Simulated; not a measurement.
The relaxed structure here is a generated cell of Te2Mo: the first start was made by placing the elements on the sites of a structure type, and the end was not matched to a known phase here, so it may be hypothetical. Known forms of Te2Mo include space group No. 194.

A relaxed structure of Te₂Mo. Space group C2/m (No. 12). Computed with r2SCAN (plane waves to 500 eV, PAW, scalar-relativistic).

```cif
data_Mo4Te8
_chemical_formula_sum 'Mo4 Te8'
_space_group_name_H-M_alt 'C2/m'
_space_group_IT_number 12
_space_group_name_Hall '-C 2y'
_cell_length_a 8.33664
_cell_length_b 5.07855
_cell_length_c 7.75225
_cell_angle_alpha 90.000
_cell_angle_beta 121.081
_cell_angle_gamma 90.000
loop_
_atom_site_label
_atom_site_type_symbol
_atom_site_symmetry_multiplicity
_atom_site_Wyckoff_symbol
_atom_site_fract_x
_atom_site_fract_y
_atom_site_fract_z
_atom_site_occupancy
Mo1 Mo 4 i 0.01570 0.00000 0.21104 1
Te1 Te 4 i 0.23752 0.00000 0.63629 1
Te2 Te 4 i 0.31535 0.00000 0.14793 1
```
(The calculation used a cell of 6 atoms; values per cell refer to that cell.)

```yaml
volume_per_atom: 23.42 Å³
band_gap: no gap (metallic)
Density of states at the Fermi level: about 0.77 states/eV/atom (0.05 eV Fermi–Dirac broadening, 11×11×7 k-mesh)
shortest_distances: Mo–Te 2.73 Å; Mo–Mo 3.14 Å; Te–Te 3.19 Å
k-mesh: 11×11×7
```

Band energies at high-symmetry points (eV from the Fermi level; labels of this space group; no spin-orbit coupling), from −5 eV up to 4.2 eV:

```csv
point,energies
Γ,-4.61 -4.14 -4.04 -3.92 -3.27 -2.62 -1.36 -1.24 -1.06 -0.56 -0.02 0.30 1.04 1.30 1.86 2.29 2.32 2.45 2.70 4.22
C,-4.92 -3.53 -2.57 -2.11 -2.00 -1.49 -1.38 -0.98 -0.75 -0.04 0.71 0.92 1.59 1.86 2.15 2.53 2.97 3.16 3.81
C2,-4.92 -3.53 -2.57 -2.11 -2.00 -1.49 -1.38 -0.98 -0.75 -0.04 0.71 0.92 1.59 1.86 2.15 2.53 2.97 3.16 3.81
Y2,-4.20 -4.20 -3.79 -3.72 -3.57 -2.19 -1.45 -1.42 -1.12 -1.09 0.17 0.79 0.81 1.16 1.97 2.71 2.86 3.21 3.57 3.88
M2,-4.48 -3.13 -1.98 -1.82 -1.79 -1.07 -1.02 -0.85 -0.09 0.25 1.14 1.32 1.53 2.29 2.65 2.74 3.70
D,-4.95 -4.49 -3.56 -3.03 -2.86 -2.23 -1.82 -1.25 -0.84 -0.25 0.39 0.64 0.90 1.17 1.81 2.40 2.70 2.71 2.85
D2,-4.95 -4.49 -3.56 -3.03 -2.86 -2.23 -1.82 -1.25 -0.84 -0.25 0.39 0.64 0.90 1.17 1.81 2.40 2.70 2.71 2.85
A,-4.89 -4.05 -3.60 -2.95 -2.70 -2.62 -2.35 -1.40 -1.32 -0.78 -0.42 -0.22 1.18 1.21 1.95 2.21 2.29 2.44 2.72 4.09
```

The calculation was run without spin polarisation, so it doesn't test for magnetism.

It was reached from a disturbed copy of a Fm-3m (No. 225) cell (AFLOW prototype AB2_cF12_225_a_c (C1, as in CaF2)), against which it lies -0.10 eV/atom.
